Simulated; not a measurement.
Input file for the program:

Input:
```yaml
crystal:
  lattice:
    - [3.801869321, 0.0, 0.0]
    - [-1.9009346605, 3.2925154139, 0.0]
    - [0.0, 0.0, 6.5189]
  atoms:
    - { symbol: In, position: [0.6666666667, 0.3333333333, 0.78038] }
    - { symbol: In, position: [0.3333333333, 0.6666666667, 0.21962] }
    - { symbol: Te, position: [0.0, 0.0, 0.5] }
    - { symbol: O, position: [0.6666666667, 0.3333333333, 0.12817] }
    - { symbol: O, position: [0.3333333333, 0.6666666667, 0.87183] }
kpoints:
  mp_grid: { grid: [7, 7, 4] }
basis: { xc_grid: 2 }
hamiltonian:
  xc: pbe
  pseudopotentials: { kind: paw }
scf:
  occupations: { method: gaussian, width: 0.05 }
relax:
  f_tol: 0.02
  max_steps: 150
  cell: {}
output: { eigenvalues: true }
```

Output (shortened):

```
Pseudopotential: In, paw, valence charge 13
Pseudopotential: Te, paw, valence charge 16
Pseudopotential: O, paw, valence charge 6
Functional definition: PBE
Crystal: 5 atoms, lattice volume = 81.602 Å³
Basis set: ecut = 420 eV, 1605 PW (Γ), exchange–correlation on 54×54×90 points (8 copies of the dense FFT grid, shifted against one another)
Bands: 33, of which v1, the nominal top of the filled ones, is band 27 counted from 1 (26 counted from 0)
Symmetry: 12 space group operations
Space group: P-3m1 (ITA 164), of the structure as read, at distance tolerance 4.3e-5 Å
k-points: 28 of 196
SCF 1 converged in 7 iterations: F = -19309.369293 eV  dr2 = 4.49e-9
relax step   1: F+E_penalty+E_count = -19309.36929316 eV  Δ(F+E_penalty+E_count) = +0.000e0 eV  max|allowed force component| = 2.205e0 eV/Å  Δτ_max = 0.0000 Å  P = +10.944 GPa  Ω = 81.602 Å³  (7 SCF iters, dr2 threshold 1.00e-7 eV, accepted)
Crystal: 5 atoms, lattice volume = 89.442 Å³
Basis set: ecut = 420 eV, 1763 PW (Γ), exchange–correlation on 54×54×90 points (8 copies of the dense FFT grid, shifted against one another)
SCF 2 converged in 7 iterations: F = -19309.978438 eV  dr2 = 9.47e-8
relax step   2: F+E_penalty+E_count = -19309.97843752 eV  Δ(F+E_penalty+E_count) = -6.091e-1 eV  max|allowed force component| = 4.277e-1 eV/Å  Δτ_max = 0.1695 Å  P = +1.195 GPa  Ω = 89.442 Å³  energy of the carried Pulay correction = -1.750e-2 eV  (7 SCF …
Crystal: 5 atoms, lattice volume = 90.767 Å³
SCF 3 converged in 6 iterations: F = -19310.023809 eV  dr2 = 1.88e-7
relax step   3: F+E_penalty+E_count = -19310.02380857 eV  Δ(F+E_penalty+E_count) = -4.537e-2 eV  max|allowed force component| = 2.861e-1 eV/Å  Δτ_max = 0.0692 Å  P = -0.193 GPa  Ω = 90.767 Å³  energy of the carried Pulay correction = -2.030e-2 eV  (6 SCF …
Crystal: 5 atoms, lattice volume = 90.459 Å³
Basis set: ecut = 420 eV, 1787 PW (Γ), exchange–correlation on 54×54×90 points (8 copies of the dense FFT grid, shifted against one another)
SCF 4 converged in 6 iterations: F = -19310.041374 eV  dr2 = 6.94e-8
relax step   4: F+E_penalty+E_count = -19310.04137426 eV  Δ(F+E_penalty+E_count) = -1.757e-2 eV  max|allowed force component| = 1.866e-1 eV/Å  Δτ_max = 0.0138 Å  P = +0.258 GPa  Ω = 90.459 Å³  energy of the carried Pulay correction = -1.965e-2 eV  (6 SCF …
Crystal: 5 atoms, lattice volume = 90.528 Å³
Basis set: ecut = 420 eV, 1789 PW (Γ), exchange–correlation on 54×54×90 points (8 copies of the dense FFT grid, shifted against one another)
SCF 5 converged in 6 iterations: F = -19310.041888 eV  dr2 = 9.08e-8
relax step   5: F+E_penalty+E_count = -19310.04188760 eV  Δ(F+E_penalty+E_count) = -5.133e-4 eV  max|allowed force component| = 1.961e-1 eV/Å  Δτ_max = 0.0200 Å  P = +0.155 GPa  Ω = 90.528 Å³  energy of the carried Pulay correction = -1.980e-2 eV  (6 SCF …
Crystal: 5 atoms, lattice volume = 90.192 Å³
SCF 6 converged in 5 iterations: F = -19310.050902 eV  dr2 = 2.60e-7
relax step   6: F+E_penalty+E_count = -19310.05090180 eV  Δ(F+E_penalty+E_count) = -9.014e-3 eV  max|allowed force component| = 1.029e-1 eV/Å  Δτ_max = 0.0230 Å  P = +0.098 GPa  Ω = 90.192 Å³  energy of the carried Pulay correction = -1.909e-2 eV  (5 SCF …
Crystal: 5 atoms, lattice volume = 90.400 Å³
SCF 7 converged in 5 iterations: F = -19310.052014 eV  dr2 = 1.60e-8
relax step   7: F+E_penalty+E_count = -19310.05201386 eV  Δ(F+E_penalty+E_count) = -1.112e-3 eV  max|allowed force component| = 8.890e-3 eV/Å  Δτ_max = 0.0070 Å  P = +0.061 GPa  Ω = 90.400 Å³  energy of the carried Pulay correction = -1.953e-2 eV  (5 SCF …
Crystal: 5 atoms, lattice volume = 90.488 Å³
Basis set: ecut = 420 eV, 1801 PW (Γ), exchange–correlation on 54×54×90 points (8 copies of the dense FFT grid, shifted against one another)
SCF 8 converged in 5 iterations: F = -19310.051886 eV  dr2 = 2.68e-9
relax step   8: F+E_penalty+E_count = -19310.05188624 eV  Δ(F+E_penalty+E_count) = +1.276e-4 eV  max|allowed force component| = 1.646e-3 eV/Å  Δτ_max = 0.0009 Å  P = -0.008 GPa  Ω = 90.488 Å³  energy of the carried Pulay correction = -1.971e-2 eV  (5 SCF …
Crystal: 5 atoms, lattice volume = 90.488 Å³
Basis set: ecut = 420 eV, 1801 PW (Γ), exchange–correlation on 54×54×100 points (8 copies of the dense FFT grid, shifted against one another)
SCF 9 converged in 7 iterations: F = -19310.103331 eV  dr2 = 3.57e-11
relax step   9: F+E_penalty+E_count = -19310.10333105 eV  Δ(F+E_penalty+E_count) = -5.144e-2 eV  max|allowed force component| = 9.088e-4 eV/Å  Δτ_max = 0.0000 Å  P = +0.681 GPa  Ω = 90.488 Å³  stress off target by 1.48e0 GPa  SCF on the basis re-selected at …
Crystal: 5 atoms, lattice volume = 91.214 Å³
Basis set: ecut = 420 eV, 1789 PW (Γ), exchange–correlation on 54×54×100 points (8 copies of the dense FFT grid, shifted against one another)
SCF 10 converged in 5 iterations: F = -19310.107251 eV  dr2 = 4.33e-8
relax step  10: F+E_penalty+E_count = -19310.10725143 eV  Δ(F+E_penalty+E_count) = -3.920e-3 eV  max|allowed force component| = 4.544e-2 eV/Å  Δτ_max = 0.0085 Å  P = +0.020 GPa  Ω = 91.214 Å³  energy of the carried Pulay correction = -1.644e-3 eV  (5 SCF …
Crystal: 5 atoms, lattice volume = 91.253 Å³
SCF 11 converged in 5 iterations: F = -19310.107449 eV  dr2 = 2.10e-8
relax step  11: F+E_penalty+E_count = -19310.10744918 eV  Δ(F+E_penalty+E_count) = -1.978e-4 eV  max|allowed force component| = 1.644e-2 eV/Å  Δτ_max = 0.0047 Å  P = -0.024 GPa  Ω = 91.253 Å³  energy of the carried Pulay correction = -1.746e-3 eV  (5 SCF …
Crystal: 5 atoms, lattice volume = 91.253 Å³
SCF 12 converged in 6 iterations: F = -19310.109468 eV  dr2 = 2.53e-11
relax step  12: F+E_penalty+E_count = -19310.10946755 eV  Δ(F+E_penalty+E_count) = -2.018e-3 eV  max|allowed force component| = 1.698e-2 eV/Å  Δτ_max = 0.0000 Å  P = -0.019 GPa  Ω = 91.253 Å³  stress off target by 4.14e-2 GPa  SCF on the basis re-selected at …
SCF converged after 6 iterations
Free energy (F): -19310.109468 eV
Harris-Foulkes:  -19310.109468 eV  (|F-HF|=1.09e-11)
Internal energy: -19310.107085 eV  (E = F + TS)
E sigma→0 (E₀):  -19310.108276 eV
Entropy (-TS):   -0.002383 eV (-0.477 meV/atom)
Fermi energy:    10.659140 eV
--- Per-component energies (eV) ---
  E_band       = -254.833573
  E_kinetic    = 1016.107602
  E_local      = -3829.434857  (includes V_loc(G=0)·N_el)
  E_nonlocal   = 525.081170
  E_hartree    = 1794.794661
  E_xc         = -699.578714
  E_vxc        = -487.830523  (∫ρ·V_xc dr)
  E_paw        = -13294.954740  (= ΣΔE_a)
  E_vpaw       = -1068.350934  (= ΣTr[D̂ρ^β])
  E_aug_tail   = 0.004607  (compensation charges beyond the density's cutoff)
  E_ewald      = -4822.126814
  E_smearing   = -0.002383  (= −TS)
  E_closure    =  0.000000  (closes the sum)
  Σ components = -19310.109468   (vs F -19310.109468, Δ=0.00e0)
--- Forces (eV/Å), atoms counted from 1 ---
  atom   1  In     0.00000000     0.00000000     0.00066143
  atom   2  In     0.00000000     0.00000000    -0.00066143
  atom   3  Te     0.00000000     0.00000000     0.00000000
  atom   4  O      0.00000000     0.00000000    -0.01697730
  atom   5  O      0.00000000     0.00000000     0.01697730
  max |Σ_I F_I| component: 9.25e-18 eV/Å
--- Stress (GPa, compression-positive) ---
       -0.041440       0.000000       0.000000
        0.000000      -0.041440       0.000000
        0.000000       0.000000       0.026606
  P = ⅓ Tr σ = -0.0188 GPa (-0.188 kbar)
--- Band table (eV; the first three rows and the last of 28) ---
  k-point 0: bands = ["-26.1139", "-26.1035", "-26.1035", "-26.0796", "-26.0796", "-8.6658", "-7.9750", "-4.2789", "-4.2789", "-4.2271", "-4.2271", "-4.2087", "-4.0443", "-4.0443", "-3.9994", "-3.9994", "-3.4533", "-1.4907", "3.8274", "6.1768", "6.6824", …
  k-point 1: bands = ["-26.1139", "-26.1035", "-26.1035", "-26.0796", "-26.0796", "-8.6626", "-7.9767", "-4.2810", "-4.2810", "-4.2260", "-4.2260", "-4.2020", "-4.0438", "-4.0438", "-3.9987", "-3.9987", "-3.4941", "-1.4549", "4.0803", "6.0884", "6.6839", …
  k-point 2: bands = ["-26.1139", "-26.1035", "-26.1035", "-26.0796", "-26.0796", "-8.6595", "-7.9784", "-4.2830", "-4.2830", "-4.2251", "-4.2251", "-4.1948", "-4.0433", "-4.0433", "-3.9980", "-3.9980", "-3.5342", "-1.4207", "4.4875", "5.7008", "6.5025", …
  k-point 27: bands = ["-26.1096", "-26.1059", "-26.1051", "-26.0765", "-26.0738", "-8.2722", "-8.1496", "-4.2227", "-4.1336", "-4.1284", "-4.1129", "-4.0820", "-4.0447", "-4.0218", "-4.0151", "-3.6163", "-3.5015", "0.1206", "3.6946", "3.9081", "4.6401", …
--- Relaxed structure (10 steps of the walk, 10 accepted, 2 SCFs on fresh bases) ---
  F+E_penalty+E_count = -19310.10946755 eV   max|allowed force component| = 1.698e-2 eV/Å   (the final SCF, on the basis selected at the relaxed cell)
  cell:  # Å, volume = 91.2529 Å³
    - [3.794580116994348, 0.0, 3.395165196840759e-17]
    - [-1.897290058497174, 3.286202778012432, -1.6975825984203792e-17]
    - [5.82154212383907e-17, 0.0, 7.317935329370693]
  atoms:
    - { symbol: In, position: [0.6666666666666666, 0.33333333333333337, 0.8094638056338683] }
    - { symbol: In, position: [0.33333333333333337, 0.6666666666666667, 0.1905361943661317] }
    - { symbol: Te, position: [0.0, 0.0, 0.5] }
    - { symbol: O, position: [0.6666666666666666, 0.33333333333333337, 0.11889803613794331] }
    - { symbol: O, position: [0.33333333333333337, 0.6666666666666667, 0.8811019638620567] }
```

Cost: around 90 core-seconds (rough) on shared cores.

The start of the workflow was typed in or built on a structure type; neither database checked (COD, Materials Project) lists it. Whether it is the stable phase at ambient conditions was not checked. The PBE relaxation kept the symmetry of its start; its stability against distortions is not shown here. Spin–orbit coupling is left out wherever it is not named.

Potentials: the later of the program's two PAW sets.

The program is a plane-wave DFT code.
